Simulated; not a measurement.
Task: Each is relaxed and computed with an electronic-structure code at the HSE06 level (PAW). Which is the only one with a gap?
(A) Mg2Ge, anti-fluorite
(B) Ti3Ge, Fm-3m (Ge on 4a, Ti on 4b, Ti on 8c)
(C) Hf3Ge, Fm-3m (Ge on 4a, Hf on 4b, Hf on 8c)
(D) TiGe, rock salt

Result: A, Mg2Ge, anti-fluorite. Mg2Ge: gap 0.52 eV (indirect); Hf3Ge: metal; Ti3Ge: metal; TiGe: metal. Constructed cells (a structure type filled with these elements, in neither database checked): Hf3Ge, Fm-3m (Ge on 4a, Hf on 4b, Hf on 8c); TiGe, rock salt. Standing as an ambient phase not checked: Ti3Ge, Fm-3m (Ge on 4a, Ti on 4b, Ti on 8c). All cells were relaxed under the symmetry of their starts (and spin orders); stability against distortions was not tested throughout. Rows with no word on spin ran without spin polarisation. Spin–orbit coupling is left out wherever it is not named.

Potentials: the later of the program's two PAW sets.
